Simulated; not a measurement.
### Question
Zn3N2 (anti-bixbyite, space group No. 206) is relaxed with PBE (plane waves, PAW). What lattice parameters of the conventional cell result?

### Answer
a = 9.838 Å.

### Question
Give the free coordinates with the occupied sites.

### Answer
In one choice of origin and axes:

```csv
atom,site,symmetry,x,y,z
Zn,48e,1,0.1002,0.3506,0.1284
N,24d,2..,0.0000,0.2500,0.4816
N,8b,.-3.,0.2500,0.2500,0.2500
```

### Question
Is it a metal or does it have a gap at this level?

### Answer
No gap at this level.

Space group Ia-3 (anti-bixbyite). Symmetry was held in the PBE relaxation.

Potentials: the later of the program's two PAW sets.
